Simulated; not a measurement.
**Energy landscape near a Ba$_{3}$Ca structure**

The calculation used an electronic-structure code, DFT PBE, scalar-relativistic, plane waves, PAW.

Settings: cutoff 420 eV, Γ-centred mesh 6×6×6 on the computed 4-atom cell, Gaussian smearing of 0.10 eV; no spin polarisation.

Reference cell:

```
CELL_PARAMETERS angstrom
6.25493 0.00000 0.00000
0.00000 6.25493 0.00000
0.00000 0.00000 6.25493
ATOMIC_POSITIONS crystal
Ba 0.00000 0.50000 0.50000
Ba 0.50000 0.00000 0.50000
Ba 0.50000 0.50000 0.00000
Ca 0.00000 0.00000 0.00000
```

Each variant moves atoms of this cell by the vectors given, if any (Å), and then applies a symmetric strain (tensor components, Cartesian axes). The reference cell isn't relaxed at this level. Energies are per atom at zero smearing, counted from the lowest variant. Pressure is positive in compression.

1. strain (xx yy zz yz xz xy, %) 2.90 2.90 2.90 -4.00 4.00 4.00; moves: Ba1 (-0.003, -0.016, -0.040); Ba2 (0.040, 0.003, -0.016); Ba3 (0.016, -0.040, 0.003); Ca4 (-0.054, 0.054, 0.054)
2. no strain; moves: Ca4 (0.062, 0.025, -0.369)
3. strain (xx yy zz yz xz xy, %) 1.06 1.06 1.06 0.00 0.00 0.00

```tsv
result	ΔE (meV/atom)	P (GPa)	largest force (eV/Å)
A	15.3	-0.24	0.45
B	0.0	-0.62	0.00
C	47.3	-0.94	0.17
```

Task: Which variant gave which result?

Result: A is 2, B is 3, C is 1. The pressure falls as the cell grows: from the smallest volume to the largest the variants are 2, 3, 1.

Cost: 3 timed runs behind this (PBE single point; inputs of 4 atoms) needed 17 s to 2 min of wall time each, on one thread (processor not recorded). Launch command: `dft run input.yaml --threads 1 --pin off --max-ram 1331MiB --backend cpu --events-out ev --progress --plain --runs-dir out`. The program was a development build.
